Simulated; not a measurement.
Mo$_{2}$N:
Space group I4₁/amd, origin choice 1 (No. 141); a = b = 4.2138 Å, c = 7.9512 Å, α = β = γ = 90.00°

```csv
atom,site,symmetry,x,y,z
Mo,8e,2mm.,0.0000,0.0000,0.2393
N,4b,-4m2,0.0000,0.0000,0.5000
```
(The calculation used a cell of 6 atoms; values per cell refer to that cell.)

Relaxed with PBEsol.

Task: Decompose the optical modes at the zone centre into irreducible representations, and say which are infrared and Raman allowed.

Result: Point group 4/mmm: Γ_opt = A1g + A2u + 2B1g + B2u + 3Eg + 2Eu. Infrared: A2u, Eu. Raman: A1g, B1g, Eg.

Task: Assign frequencies (DFPT, plane-wave PAW PBEsol).

Result: B1g 39i, Eg 119, Eu 171, Eg 178, A1g 217, B2u 225, Eu 403, Eg 423, B1g 605, A2u 641 cm⁻¹.

Subscripts of B labels follow the axes of the standard setting.

Space group I4_1/amd (anti-anatase). The first step of the workflow began from a Materials Project structure, measured or hypothetical; the Crystallography Open Database files this formula in space group No. 141, but the cells were not matched. Its standing as an ambient phase is unchecked. Symmetry was held in the PBEsol relaxation; of distortions, only those at the zone centre were tested, and some modes there are weakly imaginary. The run is not spin-polarised. As this level gives no gap, phonon frequencies hold no LO–TO term and depend on the k-mesh and smearing (Fermi–Dirac, 0.1 eV here).

Potentials: the earlier of the program's two PAW sets. The files were generated under PBE; for other functionals the program regenerates the frozen cores, and for LDA and PBEsol the local potential too.
